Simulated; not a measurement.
**Notes on Li2GeTeC6**

```yaml
crystal:
  lattice:
    - [2.51304, 4.35271, 0.00000]
    - [-2.51304, 4.35271, 0.00000]
    - [0.00000, -2.90180, 4.80709]
  atoms:
    - { symbol: Li, position: [0.30167, 0.30167, 0.90501] }
    - { symbol: Li, position: [0.03233, 0.03233, 0.09699] }
    - { symbol: Ge, position: [0.50701, 0.50701, 0.52103] }
    - { symbol: Te, position: [0.82695, 0.82695, 0.48085] }
    - { symbol: C, position: [0.87300, 0.61700, 0.72500] }
    - { symbol: C, position: [0.23500, 0.87300, 0.72500] }
    - { symbol: C, position: [0.61700, 0.23500, 0.72500] }
    - { symbol: C, position: [0.10300, 0.45500, 0.27500] }
    - { symbol: C, position: [0.71700, 0.10300, 0.27500] }
    - { symbol: C, position: [0.45500, 0.71700, 0.27500] }
```

Method: PBE, no spin polarisation; PAW, plane waves to 420 eV, 6×6×6 Γ-centred mesh, fermi-dirac occupations (width 0.0217 eV), atoms fixed.

- Electronic structure: It is a metal, with about 6.4 states/eV a cell as the mean within 0.25 eV of the Fermi level, mostly C p (91 %).
- Formation energy: 2.85 eV an atom against the elements' usual phases (free molecules for gases, crystals otherwise, with no correction for O₂ or N₂), so at this geometry it isn't bound against them. Relaxing would lower it.
- Stress: The pressure is 44.7 GPa (compression positive), so with the atoms held at these fractions the cell would first expand; the forces are large, so a full relaxation may end otherwise. The principal stresses 33.3, 50.4, 50.4 GPa differ, so its shape would change too.
- Contacts: Ge–C at 1.89 Å: least valence density 0.88 e/Å³ and ELF 0.56 there. Te–C at 1.91 Å: least valence density 1.08 e/Å³ and ELF 0.58 there. Li–C at 2.04 Å: least valence density 0.19 e/Å³ and ELF 0.07 there. Both are smooth PAW fields, read partly inside the augmentation spheres.
- Forces: The largest is on C8 (and as large on other atoms): 4.69 eV/Å, components (3.50, -0.32, -3.11). It makes 166° with the line to a nearest neighbour, Te4 at 1.91 Å, pointing away from it.

Origin: a known structure type with other elements, at an estimated volume, so it need not be a known compound. Caveats: many states at the Fermi level without spin polarisation, so a magnetic state may lie lower; atoms or cell far from equilibrium.

Cost: the run behind this (10 atoms in its input) needed 1.8 min of wall time on one thread (processor not recorded). The program was a development build.
